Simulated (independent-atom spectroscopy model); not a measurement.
Simulated ion backscattering from a thin film (Rutherford cross sections with L'Ecuyer screening, mean atomic weights, no energy loss or resonances); ideal resolution, and atoms about as light as the ion give no peak. Conditions: 2 MeV ⁴He ions, scattering angle 120°.

Question: Which composition gives this spectrum?

| energy (keV) | relative intensity |
| --- | --- |
| 927 | 2.8 |
| 1872 | 100.0 |

In this model the signal per atom, relative to the largest, is 0.0113 for the peak at 927, 1.00 for the peak at 1872.

A. Ta₂O₅
B. TaO₂
C. TaO
D. Ta₆O

Answer: A. Assignments: 927 O, 1872 Ta. Intensity over signal per atom gives O 2.8/0.0113 ≈ 250, Ta 100.0/1.00 ≈ 100, in the ratio 5 : 2.
